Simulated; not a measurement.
**BaNaSbSe₃: do the settings matter for the field gradients?**

Cell: a refined structure from the COD.

Space group P2_1/c (No. 14); a = 6.2910, b = 14.8000, c = 8.0720 Å, β = 105.48°.

| site | Wyckoff | site symmetry | x | y | z |
| --- | --- | --- | --- | --- | --- |
| Na | 4e | 1 | 0.7439 | 0.2854 | 0.0750 |
| Ba | 4e | 1 | 0.1734 | 0.4194 | 0.7778 |
| Sb | 4e | 1 | 0.3757 | 0.4031 | 0.3390 |
| Se13 | 4e | 1 | 0.2584 | 0.2811 | 0.1091 |
| Se17 | 4e | 1 | 0.2047 | 0.6179 | 0.6065 |
| Se21 | 4e | 1 | 0.3022 | 0.5437 | 0.1432 |

One atom of each set is listed.

Reference run. All values are calculated (DFT, PBE, plane waves and PAW, scalar-relativistic, 420 eV cutoff, Γ-centred 5×2×4 k-points, Fermi–Dirac smearing 0.02 eV), not measured.

Problem. The input is changed as follows: `scf.lower_state_search`: not typed → standard; `hamiltonian.xc`: pbe → lda. What happens to V_zz (10²¹ V/m²) and η?

Solution. 

| site | V_zz reference | η reference | V_zz changed | η changed |
| --- | --- | --- | --- | --- |
| Na | -1.00 | 0.87 | -0.91 | 0.90 |
| Ba | -2.23 | 0.20 | -2.31 | 0.25 |
| Sb | -20.5 | 0.20 | -19.54 | 0.21 |
| Se13 | 32.3 | 0.14 | 32.2 | 0.16 |
| Se17 | 32.0 | 0.14 | 31.9 | 0.14 |
| Se21 | 32.1 | 0.09 | 32.3 | 0.09 |

The largest change of V_zz is on Sb, from -20.5 to -19.54. In per cent, |V_zz| changes by -8 on Na, +4 on Ba, -5 on Sb, 0 to +1 on Se (all sites that start above 0.5). SCF iterations: 7 and 8.

On the reference run: The largest force is 0.4 eV/Å, so the atoms aren't at the calculated equilibrium and relaxing them would move these values. Without spin–orbit coupling (the program notes it for Ba and Sb) the gradients can shift by some per cent, and by up to a factor of two, as the program warns. With these PAW files V_zz is typically within 2 to 3 % of all-electron values, but misses above 10 % occur on Sb.

Of two timed runs behind this (inputs of 24 atoms), the shorter took 65 s of wall time and the longer 73 s, on 4 threads of Intel Xeon Platinum 8488C (Sapphire Rapids). Launch command: `dft run input.yaml --threads 4 --pin off --max-ram 8192MiB --backend cpu --events-out ev --progress --plain --runs-dir out`. The hosts were shared, and the program was a development build.
